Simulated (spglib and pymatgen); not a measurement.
TaP: one structure

```yaml
crystal:
  lattice:
    - [-1.66250, 1.66250, 5.70069]
    - [1.66250, -1.66250, 5.70069]
    - [1.66250, 1.66250, -5.70069]
  atoms:
    - { symbol: Ta, position: [0.49958, 0.99958, 0.50000] }
    - { symbol: Ta, position: [0.74958, 0.74958, 0.00000] }
    - { symbol: P, position: [0.91642, 0.41642, 0.50000] }
    - { symbol: P, position: [0.16642, 0.16642, 0.00000] }
```

Question: Compute the reciprocal basis b1, b2, b3 (a_i·b_j = 2π δ_ij).

Answer: rows in 1/Å:
```
0.0000  1.8897  0.5511
1.8897  0.0000  0.5511
1.8897  1.8897  0.0000
```

Zone volume 3.936 Å⁻³.

Question: Reduce the Γ-centred 18×18×18 Monkhorst–Pack mesh by symmetry and time reversal: how many points are left?

Answer: 480 of 5832.

The structure is the DFT-relaxed one (GGA, GGA+U or r2SCAN) of Materials Project entry mp-1067587. (spglib and pymatgen; tolerance 0.01 Å.)
